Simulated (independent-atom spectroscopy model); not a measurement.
Simulated: specular X-ray reflectivity by Parratt recursion with Névot-Croce roughness and Henke factors; no beam divergence or background; θ is the grazing angle of incidence, not 2θ. Photon energy 8047.8 eV (λ = 1.5406 Å).

Q: A film of Sc lies on Si (density 2.33 g/cm³, roughness 0.27 nm). What thickness, density and surface roughness give this curve?

(θ (°), log₁₀ R): (0.090, -0.03), (0.130, -0.04), (0.170, -0.07), (0.210, -0.14), (0.250, -0.62), (0.290, -1.32), (0.330, -1.58), (0.370, -1.81), (0.410, -2.19), (0.450, -2.40), (0.490, -2.47), (0.530, -2.68), (0.570, -2.99), (0.610, -3.10), (0.650, -3.13), (0.690, -3.31), (0.730, -3.61), (0.770, -3.72), (0.810, -3.69), (0.850, -3.84), (0.890, -4.16), (0.930, -4.30), (0.970, -4.22), (1.010, -4.32), (1.050, -4.66), (1.090, -4.90), (1.130, -4.76), (1.170, -4.78), (1.210, -5.11), (1.250, -5.53), (1.290, -5.32), (1.330, -5.23), (1.370, -5.50), (1.410, -6.16), (1.450, -5.96), (1.490, -5.70), (1.530, -5.87), (1.570, -6.63), (1.610, -6.75), (1.650, -6.18)

A: The curve was made with thickness 25.5 nm, density 2.7 g/cm³ and roughness 0.91 nm. In a fit the fringe spacing fixes the thickness, the fringe contrast, and the critical angle where the film's is the higher one, the density, and the decay at high angle the roughness. Three successive clear minima on this grid, from 1.25° to 1.61°, give λ/(2Δsin θ) ≈ 25 nm without a refraction correction.
